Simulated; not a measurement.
**Two states of FeSb**

```yaml
crystal:
  lattice:
    - [5.61839, 2.80920, 2.80920]
    - [2.80920, 5.61839, 2.80920]
    - [2.80920, 2.80920, 5.61839]
  atoms:
    - { symbol: Fe, position: [0.00000, 0.00000, 0.00000] }
    - { symbol: Fe, position: [0.50000, 0.50000, 0.50000] }
    - { symbol: Sb, position: [0.25000, 0.25000, 0.25000] }
    - { symbol: Sb, position: [0.75000, 0.75000, 0.75000] }
```

The numbers come from plane-wave PAW DFT: r2SCAN, 500 eV, 6×6×6 Γ-centred k points, fermi-dirac occupations (width 0.0894 eV). Nothing was relaxed.

State A: Fe1 up, Fe2 up (collinear spin). State B: Fe1 up, Fe2 down (collinear spin).

Q: Which state is lower, and how do they differ?

A: State B is lower by 28.2 meV an atom at zero smearing; in free energy at this smearing B lies -28.9 meV an atom from A.

```json
{"state": "A", "free energy (meV/atom)": "28.9", "largest moment in a small sphere (μB)": "3.15", "net moment (μB/cell)": "6.13", "gap on mesh (eV)": "metal", "pressure (GPa)": "-5.2", "largest force (eV/Å)": "0.03"}
{"state": "B", "free energy (meV/atom)": "0.0", "largest moment in a small sphere (μB)": "3.31", "net moment (μB/cell)": "0.00", "gap on mesh (eV)": "metal", "pressure (GPa)": "-2.8", "largest force (eV/Å)": "0.00"}
```

Origin: a known structure type with other elements, at an estimated volume, so it need not be a known compound. Caveats: the k mesh is coarse if the cell is a metal.

Run times: of two timed runs behind this (inputs of 4 atoms), the shorter took 1.9 min of wall time and the longer 8.5 min, on one thread (processor not recorded). The program was a development build.
